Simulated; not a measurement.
ScF3 (ReO3 type, Pm-3m) under volume change, DFT-PBEsol with PAW potentials, scaled uniformly.

| V (Å³/atom) | E − E(relaxed) (meV/atom) | P (GPa) | gap on the k-mesh (eV) |
|---|---|---|---|
| 14.794 | ? | ? | ? |
| 15.282 | 19.6 | 6.82 | 6.61 |
| 15.770 | 4.6 | 3.13 | 6.45 |
| 16.258 | 0.0 | -0.01 | 6.29 |
| 16.745 | 4.2 | -2.68 | 6.14 |
| 17.233 | 15.9 | -4.95 | 5.98 |
| 17.721 | ? | ? | ? |

### Question
Some entries are withheld; supply them.

### Answer

- 17.721, E − E(relaxed) (meV/atom): 34.0
- 17.721, P (GPa): -6.88
- 17.721, gap on the k-mesh (eV): 5.84
- 14.794, E − E(relaxed) (meV/atom): 46.8
- 14.794, P (GPa): 11.18
- 14.794, gap on the k-mesh (eV): 6.77

### Question
What does a third-order Birch–Murnaghan fit give for V₀, B₀ and B′?

### Answer
V₀ = 16.26 Å³/atom, B₀ = 96.4 GPa, B′ = 4.4.

### Question
How does the gap respond to pressure near equilibrium?

### Answer
dE_g/d ln V ≈ -5.2 eV, so dE_g/dP = −(dE_g/d ln V)/B₀ ≈ 54 meV/GPa (for the gap sampled on this mesh).

The workflow started from a Materials Project entry (that database holds measured and hypothetical structures alike); the Crystallography Open Database files this formula in space group No. 221, but the cells were not matched. Its standing as an ambient phase is unchecked. The PBEsol relaxation kept the symmetry of its start; its stability against distortions is not shown here. No spin polarisation was allowed.

Potentials: the earlier of the program's two PAW sets. The files were generated under PBE; for other functionals the program regenerates the frozen cores, and for LDA and PBEsol the local potential too.
